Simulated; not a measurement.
**Si₃Ru₄: competing structures**

The calculation used an electronic-structure code, DFT PBE, scalar-relativistic, plane waves, PAW. Settings: cutoff 420 eV, Γ-centred meshes spaced at most about 0.3 Å⁻¹, and about 0.25 Å⁻¹ or finer for metals (2π included), Gaussian smearing. No spin polarisation.

Energies over the elements count from the elements' standard structures at the same level, with no fitted energy shifts.

All energies are static (0 K, no zero-point motion). The comparison covers the computed candidates alone. The k mesh leaves some 4 meV/atom of noise in the energy of each metallic cell.

Invented guesses were relaxed alike, and ends that match in structure were merged. ΔE counts from the first row. Coordination counts Si atoms around Ru (those within 1.25 times the shortest such distance or 1.15 times the sum of covalent radii, 1.27 where that leaves under three; a slash parts the counts of unlike sites). The ends were matched against large subsets of the Crystallography Open Database and the Materials Project, so a missing match doesn't prove that a structure is unreported.

| # | reached from | type and space group | atoms | Å³/atom | coordination | ΔE (meV/atom) | gap on mesh (eV) | in databases |
| --- | --- | --- | --- | --- | --- | --- | --- | --- |
| 1 | a cell proposed by chemical analogy | I4/mmm (No. 139) | 7 | 12.9 | Ru 4/8 | 0 | 0.00 | no match |
| 2 | random cell | Im-3m (No. 229) | 7 | 13.7 | Ru 6 | 145 | 0.00 | no match |
| 3 | Nb3S4 type (P-3m1) | P-3m1 (No. 164) | 7 | 13.5 | Ru 3/6 | 153 | 0.00 | no match |

The lowest: Space group I4/mmm (No. 139), tetragonal, a = 2.912 Å, c = 21.226 Å. Around Si on a site of symmetry 4mm lie 8 Ru at 2.46–2.57 Å and 5 Si at 2.91–2.99 Å; Si on a site of symmetry 4/mmm has 8 Ru at 2.52 Å and 6 Si at 2.91–2.99 Å; Ru on its first site is surrounded by 8 Si at 2.52–2.57 Å and 6 Ru at 2.89–2.91 Å; Ru on its second site is surrounded by 4 Si at 2.46 Å and 9 Ru at 2.82–2.91 Å. Its energy over the elements is −0.51 eV/atom. A negative formation energy is needed for stability but isn't enough: competing phases decide. An observed structure of this formula, if there is one, may be missing.

```
Si Ru
1.0
    -1.45607    1.45607   10.61279
     1.45607   -1.45607   10.61279
     1.45607    1.45607  -10.61279
Si Ru
3 4
Direct
  0.14092 0.14092 0.00000
  0.85908 0.85908 0.00000
  0.00000 0.00000 0.00000
  0.56856 0.56856 0.00000
  0.43145 0.43145 0.00000
  0.29537 0.29537 0.00000
  0.70463 0.70463 0.00000
```

The second: Space group Im-3m (No. 229), cubic, a = 5.770 Å. Si is surrounded by 8 Ru at 2.50 Å and 4 Si at 2.88 Å; around Ru lie 6 Si at 2.50 Å and 6 Ru at 2.88 Å. Counting Si atoms around Ru, the first has Ru 4/8 and the second has Ru 6. Cells relaxed within their symmetry can be saddle points.

```
Si Ru
1.0
    -2.88479    2.88479    2.88479
     2.88479   -2.88479    2.88479
     2.88479    2.88479   -2.88479
Si Ru
3 4
Direct
  0.00000 0.50000 0.50000
  0.50000 0.00000 0.50000
  0.50000 0.50000 0.00000
  0.50000 0.50000 0.50000
  0.00000 0.00000 0.50000
  0.00000 0.50000 0.00000
  0.50000 0.00000 0.00000
```

Some types were kept out of the candidates beforehand, so the set may lack a known form.
